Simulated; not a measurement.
A: Cs₂ZrF₆ (space group P-3m1), a = 6.353 Å, b = 6.353 Å, c = 4.997 Å, α = 90.00°, β = 90.00°, γ = 120.00°
B: ZnInGaO4 (InGaZnO4 type, space group R3m), a = 3.3148 Å, b = 3.3148 Å, c = 25.7511 Å, α = 90.00°, β = 90.00°, γ = 120.00°
C: Cu3Sn (space group P6_3/mmc), a = b = 5.4811 Å, c = 4.2540 Å, α = β = 90.00°, γ = 120.00°
D: NiPtF6 (space group R-3), a = 4.935 Å, b = 4.935 Å, c = 13.557 Å, α = 90.00°, β = 90.00°, γ = 120.00°

Scan: energy against volume (even scaling of the relaxed cell, symmetry kept). One method and one kind of scan serve all of them; meshes and ranges differ. All were relaxed with their symmetry unable to fall. Cs2ZrF6 is run without spin polarisation. Cu3Sn is run without spin polarisation. NiPtF6 is run spin-polarised and with no Hubbard U. Relaxed NiPtF6 ends ferromagnetic. Spin-orbit coupling is left out. This structure of Cu3Sn comes from the Materials Project and wasn't matched to a measured cell, so whether it has been observed is unchecked. The magnetic order is the one the run started from; other orders were not tried. (This holds for the magnetic or f-shell members.)

Order them by bulk modulus at fixed cell shape (fitted) (highest first) at the level PBEsol (plane waves to 420 eV, PAW, scalar-relativistic).

B (171 GPa), C (130 GPa), D (50.7 GPa), A (22.7 GPa)

(A scan under strain: stresses follow from slopes of the energy per volume, elastic moduli from its curvatures.)
